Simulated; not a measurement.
Property card for two-dimensional Fe$_{2}$OS$_{2}$

Fe₂OS₂:
```xyz
5
Lattice="3.7597 0.0000 0.0000 0.0000 3.7597 0.0000 0.0000 0.0000 32.0000" Properties=species:S:1:pos:R:3 pbc="T T F"
O      0.0000     0.0000    16.0000
Fe     1.8798     0.0000    16.0000
Fe     0.0000     1.8798    16.0000
S      1.8798     1.8798    17.4762
S      1.8798     1.8798    14.5238
```
The run is spin-polarised; directions of the spins, atom by atom: 0 ↑ ↑ 0 0.
Free-standing layer in the xy plane with vacuum along z and no interaction between images.

Method: DFT-PBE with PAW potentials. Lattice and atoms are relaxed at this level; other levels are named.

Structure:

```yaml
In-plane lattice: a = 3.760 Å
distance_between_the_outermost_nuclei: 2.95 Å
```

Electronic structure:

```yaml
electronic_character: metallic
work_function: 5.44 eV
```

Magnetism:

```yaml
magnetic_order: ferromagnetic
net_moment: 0.80 μB per atom
```

Space group P4/mmm (V2Se2O-type). The layer was typed in or built on a layer type; whether it exists free-standing was not checked. Symmetry was held in the PBE relaxation; its stability against distortions is not shown here. Magnetic state: ferromagnetic, chosen from 5 collinear starts compared on coarse meshes (ties went to the first, and starts can fall back to one state), not a proven ground state. No Hubbard U is applied. The compound may be a true metal, but semilocal functionals without U, or a wrong spin order, can also close a gap.

Potentials: the later of the program's two PAW sets.
